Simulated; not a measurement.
BaTiO3 (cubic perovskite) was relaxed and computed twice (plane waves, PAW), once with PBEsol and once with r²SCAN.

```tsv
	run 1	run 2
cell	a = 3.970 Å, b = 3.970 Å, c = 3.970 Å, α = 90.00°, β = 90.00°, γ = 90.00°	a = b = c = 3.994 Å, α = β = γ = 90.00°
gap (eV)	1.82	2.17
ΔH_f (eV/atom)	-3.18	-3.37
B₀ by P(V) fit (GPa)	180	181
K_Hill (GPa)	180	181
G_Hill (GPa)	117	119
ε∞	6.73	6.04
Θ_D (K)	617	624
```

Q: Which run used which functional?

A: Run 1 is PBEsol, run 2 is r²SCAN.

Not the usual ambient phase: BaTiO3, cubic perovskite. Unstable at this level: BaTiO3, cubic perovskite with r²SCAN. All cells were relaxed under the symmetry of their starts (and spin orders); stability against distortions was not tested throughout. Rows with no word on spin ran without spin polarisation. Scalar-relativistic: spin–orbit coupling is off unless named, which matters more the heavier the elements.

Potentials: the later of the program's two PAW sets.

The program is a plane-wave DFT code.

Formation energies count from the lowest solids of the elements computed at the same level, not from gases.
